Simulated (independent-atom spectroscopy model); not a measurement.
## Microprobe k-ratios of Ca₂Nb₂O₇

Material: Ca₂Nb₂O₇, density 4.236 g/cm³ (from a DFT-relaxed cell). Simulated microprobe data: single-scattering Monte Carlo (8000 tracks, Dirac elastic cross sections, Joy-Luo stopping), k-ratios against notional pure-element standards, absorption on the way out, no fluorescence or Coster-Kronig feeding. H to Be give no line. Absorption of lines under 1 keV comes from tables that are poor there, so their k-ratios are uncertain by tens of per cent; lines near an edge of the matrix are ill-defined too.

Beam 15 keV at normal incidence, take-off angle 52.5°.

| line | mass share (%) | k-ratio | k / mass fraction | escaping fraction | mean depth (nm) |
| --- | --- | --- | --- | --- | --- |
| Ca Kα | 21.2 | 0.201 | 0.95 | 0.89 | 360 |
| Nb Lα | 49.2 | 0.434 | 0.88 | 0.87 | 390 |
| O Kα | 29.6 | 0.0774 | 0.26 | 0.16 | 440 |

Run: 0.75 s of CPU time on 1 thread of Intel(R) Xeon(R) Processor @ 2.60GHz (shared host), peak memory 0.87 GiB. The time includes the standards where they had not yet been cached.
